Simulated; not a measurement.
The relaxed structure here is a generated cell of SiSe2: the first start was made by a random draw of sites in a space group, and the end was not matched to a known phase here, so it may be hypothetical.

A relaxed structure of SiSe2. Space group Amm2 (No. 38). Computed with PBEsol (plane waves to 420 eV, PAW, scalar-relativistic).

```cif
data_Se4Si2
_chemical_formula_sum 'Se4 Si2'
_space_group_name_H-M_alt 'Amm2'
_space_group_IT_number 38
_space_group_name_Hall 'A 2 -2'
_cell_length_a 3.36073
_cell_length_b 6.99737
_cell_length_c 5.78051
_cell_angle_alpha 90.000
_cell_angle_beta 90.000
_cell_angle_gamma 90.000
loop_
_atom_site_label
_atom_site_type_symbol
_atom_site_symmetry_multiplicity
_atom_site_Wyckoff_symbol
_atom_site_fract_x
_atom_site_fract_y
_atom_site_fract_z
_atom_site_occupancy
Se1 Se 4 d 0.00000 0.25826 0.48607 1
Si1 Si 2 b 0.50000 0.50000 0.39058 1
```
(The calculation used a cell of 3 atoms; values per cell refer to that cell.)

For SiSe2, the volume per atom comes out as 22.66 Å³. The band gap is no gap (metallic) and the density of states at the Fermi level is about 0.27 states/eV/atom (0.05 eV Fermi–Dirac broadening, 14×11×11 k-mesh). The shortest distances is Se–Si 2.45 Å; Se–Se 2.89 Å; Si–Si 3.36 Å. The k-mesh is 14×11×11.

Band energies at high-symmetry points (eV from the Fermi level; labels of this space group; no spin-orbit coupling), from −5 eV up to 2.9 eV:

```json
[
 {"point": "Γ", "energies": "-2.60 -2.47 -2.45 0.14 0.64 2.28"},
 {"point": "Y", "energies": "-1.40 -1.36 -1.18 1.31 1.86 2.17"},
 {"point": "F0", "energies": "-1.52 -1.49 -1.12 0.90 1.25 2.42"},
 {"point": "Δ0", "energies": "-1.52 -1.49 -1.12 0.90 1.25 2.42"},
 {"point": "Z", "energies": "-4.59 -4.48 -4.18 -1.27 -0.02 0.63 1.11 2.07"},
 {"point": "B0", "energies": "-4.41 -2.39 -0.19 0.90 2.01"},
 {"point": "G0", "energies": "-4.41 -2.39 -0.19 0.90 2.01"},
 {"point": "T", "energies": "-4.71 -2.41 -0.05 0.66 2.65"}
]
```

No spin polarisation in the result.

The run could not lose the symmetry of its start: the end is stationary, and may be a saddle point rather than a minimum.
